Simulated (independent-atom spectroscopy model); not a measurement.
## Li₃SiSnBO₇: ion backscattering

Material: Li₃SiSnBO₇, density 3.356 g/cm³ (from a DFT-relaxed cell). Simulated ion backscattering from a thin film (Rutherford cross sections with L'Ecuyer screening, mean atomic weights, no energy loss or resonances); ideal resolution, and atoms about as light as the ion give no peak.

Conditions: 1 MeV ⁴He ions, scattering angle 160°.

| energy (keV) | assignment | relative intensity | kinematic factor | cross section (b/sr) |
| --- | --- | --- | --- | --- |
| 77 | Li | 0.51 | 0.0773 | 0.0230 |
| 221 | B | 0.77 | 0.2209 | 0.104 |
| 371 | O | 16.2 | 0.3708 | 0.312 |
| 573 | Si | 7.7 | 0.5731 | 1.04 |
| 877 | Sn | 100.0 | 0.8773 | 13.5 |
